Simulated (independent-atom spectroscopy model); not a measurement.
# Cs₂TeO₄: X-ray fluorescence

Material: Cs₂TeO₄, density 4.552 g/cm³ (from a DFT-relaxed cell). Calculated with the Sherman equation for a thick sample under monochromatic light: primary fluorescence only, ideal detector. Only a fixed set of main lines is modelled (Kα, Kβ; from Sc Lℓ, Lη, Lα, Lβ1-4,6,15, Lγ1-3; from Gd Mα and Mβ, which are rough), and Siegbahn partners within 80 eV are merged at their weighted mean. Lines under 1 keV or 0.3 % are left out.

Conditions: 12 keV photons, incidence 45°, take-off 45° from the surface.

| energy (keV) | assignment | relative intensity | depth (μm) |
| --- | --- | --- | --- |
| 3.335 | Te Lℓ | 0.74 | 2.5 |
| 3.606 | Te Lη | 0.37 | 2.9 |
| 3.768 | Te Lα1,2 | 25.5 | 3.2 |
| 3.795 | Cs Lℓ | 3.0 | 3.2 |
| 4.029 | Te Lβ1 | 16.4 | 3.7 |
| 4.101 | Te Lβ3,4 | 9.2 | 3.8 |
| 4.142 | Cs Lη | 1.5 | 3.9 |
| 4.285 | Cs Lα1,2 | 100.0 | 4.1 |
| 4.302 | Te Lβ2,15 | 4.4 | 4.2 |
| 4.572 | Te Lγ1 | 2.0 | 3.3 |
| 4.620 | Cs Lβ1 | 40.5 | 3.0 |
| 4.690 | Cs Lβ3,4 | 19.5 | 3.1 |
| 4.781 | Cs Lβ6 | 0.65 | 3.2 |
| 4.829 | Te Lγ2,3 | 1.6 | 3.2 |
| 4.935 | Cs Lβ2,15 | 12.4 | 3.4 |
| 5.281 | Cs Lγ1 | 5.0 | 2.4 |
| 5.549 | Cs Lγ2,3 | 3.2 | 2.2 |

The depth is the 1/e sampling depth of each line in this geometry.

No peak is listed for O: its lines are not excited, lie outside the range or fall under the cut.
